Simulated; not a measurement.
YbB₂ in space group P6/mmm (No. 191; Yb on 1a, B on 2d), the unnamed program at the PBE level (PAW), all energies at zero smearing, with the estimated change up to a 700 eV cutoff added, with one set of potentials and settings (totals compare only within such a set). Cell of 3 atoms (1 Yb, 2 B): -14108.008 eV.

```json
[
 {"element": "Yb", "reference phase": "Fm-3m, 1 atoms in the cell", "E (eV/atom)": "-13795.0278"},
 {"element": "B", "reference phase": "R-3m, 12 atoms in the cell", "E (eV/atom)": "-155.9161"}
]
```

Formation energy per atom, worked out: (-14108.008 − 1×(-13795.0278) − 2×(-155.9161))/3 = -0.383 eV/atom (-37 kJ per mol of atoms), at 0 K, without zero-point energy or fitted corrections.

The workflow started from an entry of the Crystallography Open Database (COD). Its standing as an ambient phase is unchecked. Symmetry was held in the PBE relaxation; its stability against distortions is not shown here. The workflow began spin-polarised and lost its moments. The energy is thus that of a non-magnetic state with a nearly full 4f shell (about 13.5 electrons), whereas Yb in real YbB₂ is close to trivalent and magnetic, so the formation energy is that of PBE's state and not a reliable estimate for the real compound. The cell computed holds one magnetic atom, so no antiferromagnetic order was within reach. The 4f shell is in the valence. No Hubbard U is applied. The references are the lowest solids computed at this level, not always the standard phases. Scalar-relativistic: spin–orbit coupling is off unless named, which matters more the heavier the elements.

Potentials: the later of the program's two PAW sets.
